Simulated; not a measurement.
Relaxed candidate structures of NbAs:

A. Cmcm (No. 63), oS8; a = 3.3549 Å, b = 9.5726 Å, c = 4.4642 Å, α = 90.00°, β = 90.00°, γ = 90.00°; As 4c (0.000, 0.380, 0.250); Nb 4c (0.000, 0.092, 0.250)

B. Fd-3m, origin choice 1 (No. 227), cF16, AFLOW prototype AB_cF16_227_a_b (B32, as in NaTl); a = b = c = 6.4974 Å, α = β = γ = 90.00°; As 8b (0.500, 0.500, 0.500); Nb 8a (0.000, 0.000, 0.000)

C. I4₁md (No. 109), tI8; a = b = 3.458 Å, c = 11.764 Å, α = β = γ = 90.00°; Nb 4a (0.000, 0.000, 0.249); As 4a (0.000, 0.000, 0.667)

D. P4/mmm (No. 123), tP2; a = b = 3.7030 Å, c = 2.7896 Å, α = β = γ = 90.00°; As 1c (0.500, 0.500, 0.000); Nb 1a (0.000, 0.000, 0.000)

Question: Put the candidates in order of energy per atom, lowest first, for r2SCAN (plane waves to 500 eV, PAW, scalar-relativistic).

Answer: C (reference), A (+0.22 eV/atom), B (+0.83 eV/atom), D (+0.90 eV/atom)

Each run could gain symmetry but not lose that of its start, so entries can be saddle points. C is the known structure of NbAs (TaAs type). A, B and D are hypothetical cells, placed on a structure type or drawn at random. Energies are at zero temperature and pressure, without zero-point motion. Each cell has its own k-point mesh; energy differences are given only to the digits this allows. No spin polarisation in the result.
